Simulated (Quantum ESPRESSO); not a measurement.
Band energies of PbS

```
CELL_PARAMETERS angstrom
      2.05342    -5.80843     0.00000
      2.05342     5.80843     0.00000
      0.00000     0.00000     4.26793
ATOMIC_POSITIONS crystal
  S  0.64008 0.35992 0.75000
  S  0.35992 0.64008 0.25000
  Pb 0.87315 0.12685 0.75000
  Pb 0.12685 0.87315 0.25000
```

PBE (Quantum ESPRESSO, PseudoDojo norm-conserving, 62 Ry, scalar-relativistic); path ΓXSRAZΓYX1A1TY,ZT; energies in eV from the valence-band maximum.

| k (1/Å) | point | band 16 | band 17 | band 18 | band 19 | band 20 | band 21 | band 22 | band 23 |
|---|---|---|---|---|---|---|---|---|---|
| 0.00 | Γ | -3.24 | -2.46 | -1.92 | -1.68 | -0.73 | 4.44 | 4.60 | 4.88 |
| 0.43 |  | -2.57 | -1.83 | -1.27 | -0.83 | -0.65 | 1.80 | 3.29 | 3.43 |
| 0.86 | X | -1.50 | -1.46 | -1.39 | -0.73 | -0.40 | 1.47 | 1.64 | 1.76 |
| 1.15 | S | -2.18 | -1.57 | -1.31 | -0.54 | -0.41 | 1.65 | 1.67 | 1.89 |
| 1.36 |  | -2.44 | -2.20 | -1.79 | -1.27 | -0.74 | 2.24 | 2.32 | 2.54 |
| 1.78 |  | -4.32 | -3.39 | -3.34 | -1.59 | -1.50 | 2.94 | 3.58 | 5.16 |
| 1.88 | R | -4.50 | -3.47 | -3.47 | -1.54 | -1.54 | 3.22 | 3.22 | 5.37 |
| 2.17 | A | -4.58 | -3.00 | -3.00 | -1.59 | -1.59 | 3.06 | 3.06 | 5.74 |
| 2.28 |  | -4.61 | -3.22 | -3.22 | -1.77 | -1.77 | 3.39 | 3.39 | 5.73 |
| 2.71 |  | -3.24 | -2.27 | -2.27 | -1.73 | -1.73 | 3.29 | 3.29 | 4.30 |
| 3.03 | Z | -3.05 | -1.25 | -1.25 | -0.14 | -0.14 | 1.67 | 1.67 | 2.64 |
| 3.14 |  | -2.69 | -1.41 | -1.21 | -0.40 | -0.17 | 1.86 | 1.89 | 2.62 |
| 3.56 |  | -2.84 | -2.31 | -1.79 | -1.40 | -0.85 | 4.04 | 4.31 | 4.52 |
| 3.77 | Γ | -3.24 | -2.46 | -1.92 | -1.68 | -0.73 | 4.44 | 4.60 | 4.88 |
| 3.98 |  | -3.13 | -2.66 | -1.82 | -1.71 | -0.68 | 3.60 | 4.31 | 4.84 |
| 4.31 | Y | -2.79 | -2.22 | -1.81 | -1.45 | -0.72 | 1.12 | 4.33 | 4.60 |
| 4.40 |  | -2.75 | -2.19 | -1.82 | -1.39 | -0.71 | 1.11 | 4.19 | 4.64 |
| 4.79 |  | -2.04 | -1.64 | -1.62 | -0.92 | -0.60 | 1.35 | 2.23 | 2.29 |
| 4.98 | X1 | -1.50 | -1.46 | -1.39 | -0.73 | -0.40 | 1.47 | 1.64 | 1.76 |
| 5.16 |  | -2.05 | -1.96 | -1.62 | -1.11 | -0.48 | 1.28 | 2.21 | 2.82 |
| 5.53 |  | -4.08 | -3.14 | -2.34 | -1.77 | -1.42 | 2.28 | 3.82 | 5.18 |
| 5.71 | A1 | -4.58 | -3.00 | -3.00 | -1.59 | -1.59 | 3.06 | 3.06 | 5.74 |
| 5.90 |  | -3.99 | -2.17 | -2.17 | -1.32 | -1.32 | 2.40 | 2.40 | 5.44 |
| 6.29 |  | -1.74 | -1.24 | -1.24 | -0.41 | -0.41 | 1.40 | 1.40 | 3.44 |
| 6.38 | T | -1.38 | -1.25 | -1.25 | -0.59 | -0.59 | 1.55 | 1.55 | 3.16 |
| 6.66 |  | -1.89 | -1.64 | -1.14 | -0.74 | -0.21 | 1.31 | 1.57 | 3.45 |
| 7.03 |  | -2.74 | -2.16 | -1.74 | -1.43 | -0.71 | 1.14 | 3.81 | 4.76 |
| 7.12 | Y | -2.79 | -2.22 | -1.81 | -1.45 | -0.72 | 1.12 | 4.33 | 4.60 |
| 7.12 | Z | -3.05 | -1.25 | -1.25 | -0.14 | -0.14 | 1.67 | 1.67 | 2.64 |
| 7.30 |  | -2.69 | -1.28 | -1.28 | -0.23 | -0.23 | 1.79 | 1.79 | 2.76 |
| 7.66 | T | -1.38 | -1.25 | -1.25 | -0.59 | -0.59 | 1.55 | 1.55 | 3.16 |

The PBE gap is direct, 1.04 eV at 25 % of the way from T to Y.

Spin-orbit coupling is left out; with 6p states at a band edge it can lower the gap by many tenths of an eV, most of a small gap.

Geometry relaxed with PBE+D3(BJ).

This is not the ordinary phase of the substance; no match was found in the copy of COD used, and its stability was not checked.

Letters of k points follow the standard setting of the lattice, whose axes may be ordered differently from the printed cell.
